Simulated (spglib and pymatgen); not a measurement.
Space group Fm-3m (No. 225); a = 9.393 Å, b = 9.393 Å, c = 9.393 Å, α = 90.00°, β = 90.00°, γ = 90.00°

```json
[
 {"atom": "Cs", "site": "8c", "symmetry": "-43m", "x": "0.2500", "y": "0.2500", "z": "0.2500"},
 {"atom": "Cs", "site": "4b", "symmetry": "m-3m", "x": "0.5000", "y": "0.5000", "z": "0.5000"},
 {"atom": "Bi", "site": "4a", "symmetry": "m-3m", "x": "0.0000", "y": "0.0000", "z": "0.0000"}
]
```

**Question.** How many optical modes are there at Γ, of which symmetry, and which show in IR and Raman spectra?

**Answer.** Point group m-3m, 4 atoms in the primitive cell, 12 modes. Γ = T2g + 3T1u. Acoustic: T1u. IR active: 2T1u. Raman active: T2g. Silent: none. (Labels as in phonopy's character tables, standard setting.)

Coordinates from mp-635413 of the Materials Project (computed, not measured). Analysis: spglib and pymatgen, 0.01 Å.
